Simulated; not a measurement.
**NaCmTe₂ (NaFeO2-type structure)**

Computed with an electronic-structure code (plane waves, PAW, 420 eV cutoff): PBE+U (U_eff = 4 eV on Cm 5f), scalar-relativistic, collinear spin, 6×6×6 k-mesh, Gaussian smearing of 0.05 eV. The datasets are the program's generated set soft_2.

Space group R-3m:H (No. 166). a = 4.513 Å, b = 4.513 Å, c = 22.700 Å, α = 90.00°, β = 90.00°, γ = 120.00°
```json
{"atom": "Na", "site": "3b", "symmetry": "-3m", "x": "0.6667", "y": "0.3333", "z": "0.8333"}
{"atom": "Cm", "site": "3a", "symmetry": "-3m", "x": "0.0000", "y": "0.0000", "z": "0.0000"}
{"atom": "Te", "site": "6c", "symmetry": "3m", "x": "0.3333", "y": "0.6667", "z": "0.9210"}
```

The cell came from substitution into a structure type; whether the compound takes it is for experiment to say.

Magnetic state: ferromagnetic, site spin moments Cm 6.91 μB.

The pressure at this geometry is 0.1 GPa.

**Question.** Which orbitals make up the states within about 0.6 eV of each band edge?

**Answer.** Valence edge: Te 5p 90 %. Conduction edge: Cm 6d 81 %, Te 5p 12 %. Shares are among the projected shells; the gap is 0.85 eV.

Density of states (tetrahedra, averaged over 0.5 eV; states/eV per cell of 4 atoms; energy in eV from the Fermi level; projections on Löwdin-orthogonalised atomic orbitals, summed over sites):

```csv
E,total,Te 5p,Cm 5f up,Cm 5f down,Cm 6d up,Cm 6d down
-6.10,6.0,0.1,5.9,0.0,0.0,0.0
-5.60,8.0,0.0,8.0,0.0,0.0,0.0
-5.10,0.0,0.0,0.0,0.0,0.0,0.0
-4.60,0.0,0.0,0.0,0.0,0.0,0.0
-4.10,0.8,0.5,0.0,0.0,0.1,0.0
-3.60,3.0,2.0,0.0,0.0,0.2,0.2
-3.10,3.3,2.5,0.0,0.0,0.2,0.2
-2.60,3.2,2.4,0.0,0.0,0.4,0.2
-2.10,6.2,4.6,0.0,0.0,0.7,0.6
-1.60,4.9,4.2,0.0,0.1,0.2,0.2
-1.10,2.3,2.0,0.0,0.1,0.1,0.0
-0.60,0.3,0.3,0.0,0.0,0.0,0.0
-0.10,0.0,0.0,0.0,0.0,0.0,0.0
0.40,0.1,0.0,0.0,0.0,0.0,0.0
0.90,0.7,0.1,0.0,0.0,0.6,0.0
1.40,2.2,0.2,0.0,0.2,0.9,0.6
1.90,11.1,0.2,0.0,8.7,0.9,0.8
2.40,6.7,0.3,0.0,4.1,1.2,0.5
2.90,4.4,0.3,0.0,0.4,1.4,0.8
3.40,3.1,0.4,0.0,0.2,0.5,0.9
3.90,4.6,0.7,0.0,0.1,0.9,1.2
```

Formal charges Na⁺, Cm³⁺, Te²⁻ leave Cm³⁺ with an open 5f⁷ shell. A part-filled shell gives a gap only if something splits it: here on each such atom exchange fills one spin channel and leaves the other empty, so the half-filled shell acts almost as a closed one, and the gap is 0.85 eV.

Crossing the gap moves an electron from the anion's filled p shell to the metal's empty orbitals, as in polar semiconductors.

Hund's first rule gives Cm³⁺ with 7 f electrons 7 unpaired spins, a spin moment of 7 μB; the run has 6.91 μB on Cm (atomic spheres) and 7.08 f electrons on orthogonalised orbitals. The moment is close to the ion's, so in this run the shell is localised and nearly fully polarised.

Spin–orbit coupling, which matters for such heavy elements, is left out. The run wasn't fully tested for a lower electronic state. Site moments are of spin, integrated over atomic spheres.

Run time: a run of the calculation behind this (4 atoms in its input, 3 SCF iterations) needed 40 s on 2 threads of Intel Xeon 6975P-C (Granite Rapids). Launch command: `dft run input.yaml --threads 2 --pin off --max-ram 3072MiB --backend cpu --events-out ev --progress --plain --runs-dir out`. The host was shared with other jobs. The program was a development build.
